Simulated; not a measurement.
Ge$_{3}$N$_{4}$:
```cif
data_Ge6N8
_chemical_formula_sum 'Ge6 N8'
_space_group_name_H-M_alt 'P63/m'
_space_group_IT_number 176
_space_group_name_Hall '-P 6c'
_cell_length_a 8.12947
_cell_length_b 8.12947
_cell_length_c 3.11407
_cell_angle_alpha 90.000
_cell_angle_beta 90.000
_cell_angle_gamma 120.000
loop_
_atom_site_label
_atom_site_type_symbol
_atom_site_symmetry_multiplicity
_atom_site_Wyckoff_symbol
_atom_site_fract_x
_atom_site_fract_y
_atom_site_fract_z
_atom_site_occupancy
Ge1 Ge 6 h 0.23534 0.40626 0.25000 1
N1 N 2 c 0.33333 0.66667 0.25000 1
N2 N 6 h 0.33047 0.02749 0.25000 1
```

Relaxed at zero pressure with DFT-PBE with PAW potentials.

Q: The volume is lowered by 3 % and shape and atoms relax at that volume. What pressure results, and how do the axes share the change?

A: 5.6 GPa; a -1.1 %, b -1.1 %, c -0.9 %; the energy rises by 7 meV/atom.

Q: The gap sampled on the k-mesh is 1.82 eV before. And after?

A: 2.16 eV.

Q: Give the new structure.

A: 
Space group P6₃/m (No. 176); a = b = 8.0428 Å, c = 3.0861 Å, α = β = 90.00°, γ = 120.00°

```json
[
 {"atom": "Ge", "site": "6h", "symmetry": "m..", "x": "0.2382", "y": "0.4064", "z": "0.2500"},
 {"atom": "N", "site": "2c", "symmetry": "-6..", "x": "0.3333", "y": "0.6667", "z": "0.2500"},
 {"atom": "N", "site": "6h", "symmetry": "m..", "x": "0.3298", "y": "0.0249", "z": "0.2500"}
]
```

The phase is kept; no other phase was compared at this pressure.

Space group P6_3/m. Symmetry was held in the PBE relaxation. Spin–orbit coupling is left out wherever it is not named.

Potentials: the later of the program's two PAW sets.
